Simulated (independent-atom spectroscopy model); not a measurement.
## Li₃CuS₂: ion backscattering

Material: Li₃CuS₂, density 2.584 g/cm³ (from a DFT-relaxed cell). Calculated for a thin film: kinematic factor at the mean atomic weight, Rutherford cross section in the laboratory frame with L'Ecuyer screening, area = atoms × cross section. Energy loss, isotope splitting and nuclear resonances are left out, resolution is ideal, and atoms about as light as the ion give no peak.

Conditions: 2 MeV ⁴He ions, scattering angle 160°.

| energy (keV) | assignment | relative intensity | kinematic factor | cross section (b/sr) |
| --- | --- | --- | --- | --- |
| 155 | Li | 1.5 | 0.0773 | 0.00575 |
| 1229 | S | 59.7 | 0.6145 | 0.342 |
| 1566 | Cu | 100.0 | 0.7830 | 1.14 |
